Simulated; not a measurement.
# Ti2AlC and its competing phases

These are results of DFT PBE, scalar-relativistic, plane waves, PAW, not measurements. Settings: cutoff 420 eV, Γ-centred meshes spaced at most about 0.3 Å⁻¹, and about 0.25 Å⁻¹ or finer for metals (2π included), Gaussian smearing. No spin polarisation.

The zero of energy is the elements' standard structures at the same level; no fitted shifts are applied.

Temperature and zero-point effects are left out. The reference form of C is held partly by dispersion forces, which this level lacks.

The competitors are the elements and 16 reference phases of this chemical system (from databases or known types, among them Al4C3, Ti2Al, Ti2AlC, Ti2C, Ti3Al, Ti3Al5, Ti3AlC, Ti3AlC2), relaxed at the same level; other known phases may be missing.

The candidate was reached from: random cell.

Space group Amm2 (No. 38). a = 2.719 Å, b = 7.927 Å, c = 5.631 Å, α = 90.00°, β = 90.00°, γ = 90.00°
| atom | site | symmetry | x | y | z |
| --- | --- | --- | --- | --- | --- |
| Ti | 4e | m.. | 0.5000 | 0.3184 | 0.6121 |
| Al | 2b | mm2 | 0.5000 | 0.0000 | 0.4913 |
| C | 2b | mm2 | 0.5000 | 0.0000 | 0.8410 |

**Question.** Is it stable, and against what?

**Answer.** Not the lowest form: another structure of the same formula lies lower. Its formation energy is 0.560 eV/atom. The lowest competing phase at this composition is this:

```tsv
phase	space group	source	share of atoms	ΔE_f (eV/atom)
Ti2AlC	P6_3/mmc (No. 194)	Materials Project	1.0000	-0.715
```

The candidate lies 1.27 eV/atom above this phase. The candidate matches no cell in the subsets of the Crystallography Open Database and the Materials Project at hand. The margin is far too high for a likely synthesis.
